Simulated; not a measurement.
Li (bcc (W type), Im-3m) at seven volumes, r²SCAN in a plane-wave PAW code, atoms relaxed at each in a fixed cubic cell. One row is withheld.

```json
[
 {"V (Å³/atom)": "19.130", "P (GPa)": "1.44"},
 {"V (Å³/atom)": "19.761", "P (GPa)": "?"},
 {"V (Å³/atom)": "20.391", "P (GPa)": "0.42"},
 {"V (Å³/atom)": "21.022", "P (GPa)": "0.00"},
 {"V (Å³/atom)": "21.653", "P (GPa)": "-0.37"},
 {"V (Å³/atom)": "22.283", "P (GPa)": "-0.69"},
 {"V (Å³/atom)": "22.914", "P (GPa)": "-0.98"}
]
```

Q: Fit the shown pressures and predict the withheld one.

A: P = (3/2)B₀(x^(7/2) − x^(5/2))[1 + (3/4)(B′ − 4)(x − 1)] with x = (V₀/V)^(2/3). Least squares on the six rows gives V₀ = 21.023 Å³/atom, B₀ = 13.1 GPa, B′ = 3.28. At V = 19.761, x = 1.0421 and P = 0.90 GPa. The run itself gave 0.90 GPa.

The cell was relaxed with r²SCAN under the symmetry of its start; of distortions, only those at the zone centre were tested.

Potentials: the later of the program's two PAW sets.
